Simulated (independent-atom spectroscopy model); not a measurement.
X-ray reflectivity of InP / Pd / Al₂O₃

Simulated: specular X-ray reflectivity by Parratt recursion with Névot-Croce roughness and Henke factors; no beam divergence or background; θ is the grazing angle of incidence, not 2θ. Photon energy 10000 eV; layers from the top.

```csv
layer,density (g/cm³),thickness (nm),roughness of its top (nm)
InP,4.81,4.62,0.29
Pd,10.62,8.81,0.76
Al₂O₃,3.95,substrate,0.53
```

```tsv
θ (°)	log₁₀ R
0.1	-0.02
0.15	-0.03
0.2	-0.05
0.25	-0.08
0.3	-0.16
0.35	-0.39
0.4	-0.94
0.45	-1.67
0.5	-2.07
0.55	-2.82
0.6	-3.27
0.65	-2.33
0.7	-2.16
0.75	-2.29
0.8	-2.71
0.85	-3.58
0.9	-3.46
0.95	-3.09
1	-3.13
1.05	-3.50
1.1	-4.49
1.15	-4.44
1.2	-3.90
1.25	-3.93
1.3	-4.40
1.35	-5.49
1.4	-4.43
1.45	-4.09
1.5	-4.11
1.55	-4.40
1.6	-5.03
1.65	-5.11
1.7	-4.70
1.75	-4.64
1.8	-4.87
1.85	-5.43
1.9	-5.67
1.95	-5.22
2	-5.09
2.05	-5.24
2.1	-5.60
2.15	-5.82
2.2	-5.58
2.25	-5.46
2.3	-5.54
2.35	-5.80
2.4	-6.04
2.45	-5.97
2.5	-5.87
2.55	-5.91
```

The reflectivity stays below one half from 0.35° on. Away from its ends the grid shows 8 minima deeper than 0.02 in log₁₀ R, and log₁₀ R is -5.9 at 2.55°.
